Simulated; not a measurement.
MoSi2-type RaBr2

Method: PBEsol, scalar-relativistic; no spin polarisation; PAW, 600 eV, 8×8×8 k-mesh, Gaussian smearing of 0.05 eV; PAW files: the program's generated set soft_2.

```
Ra Br
1.0
    -2.16623    2.16623    5.20572
     2.16623   -2.16623    5.20572
     2.16623    2.16623   -5.20572
Ra Br
1 2
Direct
  0.00000 0.00000 0.00000
  0.34107 0.34107 0.00000
  0.65893 0.65893 0.00000
```

The start was a prototype's sites filled with these elements, not a measured cell.

```
Space group                                           : I4/mmm (No. 139)
Volume                                                : 32.57 Å³/atom
Band gap                                              : 2.55 eV
Smallest direct gap                                   : 2.89 eV
Formation energy from the elements (0 K, uncorrected) : -2.05 eV/atom
Bulk modulus (Birch–Murnaghan)                        : 31 GPa
Pressure derivative B0′                               : 5.0
```

Formal charges Ra²⁺, Br⁻ balance and leave closed shells on every ion, so a band insulator is expected, and the gap is 2.55 eV.

Semilocal functionals underestimate band gaps, commonly by a third or more. For elements this heavy, spin–orbit coupling would shift levels and gaps; it isn't included here.

Wall time of the runs with 3 atoms in the input, where recorded: PBEsol fixed-volume relaxation (4 runs), 14 to 19 s each; PBEsol single point, 17 s. They ran on 4 threads of Intel Xeon Platinum 8488C (Sapphire Rapids). Each time covers all that its run computed. The hosts were shared, and the program was a development build.
